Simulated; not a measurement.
# B₄C₃ and its competing phases

Method: DFT PBE, scalar-relativistic, plane waves, PAW. All cells share a 420 eV cutoff and Γ-centred k meshes spaced at most about 0.3 Å⁻¹ (2π included). No spin polarisation.

Formation energies are uncorrected and refer to the elements' standard structures at the same level.

Temperature and zero-point effects are left out. The reference form of C is held partly by dispersion forces, which this level lacks.

The competitors are the elements and 3 reference phases of this chemical system (from databases or known types: B13C2, B4C, B6C), relaxed at the same level; other known phases may be missing.

The candidate was reached from: 3-, 4-connected net, changed on relaxing.

```cif
data_structure
_symmetry_space_group_name_H-M 'Fd-3m:1'
_symmetry_Int_Tables_number 227
_cell_length_a 7.0745
_cell_length_b 7.0745
_cell_length_c 7.0745
_cell_angle_alpha 90.000
_cell_angle_beta 90.000
_cell_angle_gamma 90.000
_cell_volume 354.07
loop_
_atom_site_label
_atom_site_type_symbol
_atom_site_symmetry_multiplicity
_atom_site_Wyckoff_symbol
_atom_site_fract_x
_atom_site_fract_y
_atom_site_fract_z
_atom_site_occupancy
B1 B 32 e 0.13822 0.36178 0.13822 1
C1 C 8 b 0.25000 0.75000 0.25000 1
C2 C 16 c 0.62500 0.87500 0.37500 1
```

Task: Where does it stand against these competitors?

Result: Not stable. Its formation energy is 0.506 eV/atom. The lowest competing mixture at this composition is this:

```csv
phase,space group,source,share of atoms,ΔE_f (eV/atom)
C,-,element,0.2857,-0.0002
B4C,Cm (No. 8),Materials Project,0.7143,-0.100
```

The lowest database cell of C (-0.0002) lies slightly below the reference, hence the non-zero entry.

The mixture lies at -0.071 eV/atom, and the candidate lies 0.58 eV/atom above it. The candidate matches no cell in the subsets of the Crystallography Open Database and the Materials Project at hand. A phase this far over the hull is unlikely to be made.
